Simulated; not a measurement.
SrO:
```
SrO
1.0
    0.00000     2.56135     2.56135
    2.56135     0.00000     2.56135
    2.56135     2.56135     0.00000
Sr O
1 1
Direct
  0.50000   0.50000   0.50000
  0.00000   0.00000   0.00000
```

Cartesian axes are those of the cell as given.

Task: Give the high-frequency dielectric tensor and the Born effective charge tensors of the independent atoms from DFPT, plane-wave PAW PBEsol.

Result: 
ε∞:
```
3.87  0.00  0.00
0.00  3.87  0.00
0.00  0.00  3.87
```
Z* of atom 1 (Sr), rows: field, columns: displacement, in e:
```
2.46  0.00  0.00
0.00  2.46  0.00
0.00  0.00  2.46
```
Z* of atom 2 (O), rows: field, columns: displacement, in e:
```
-2.46   0.00   0.00
 0.00  -2.46   0.00
 0.00   0.00  -2.46
```

Space group Fm-3m (rock salt). Symmetry was held in the PBEsol relaxation. Spin–orbit coupling is left out wherever it is not named.

Potentials: the earlier of the program's two PAW sets. The files were generated under PBE; for other functionals the program regenerates the frozen cores, and for LDA and PBEsol the local potential too.
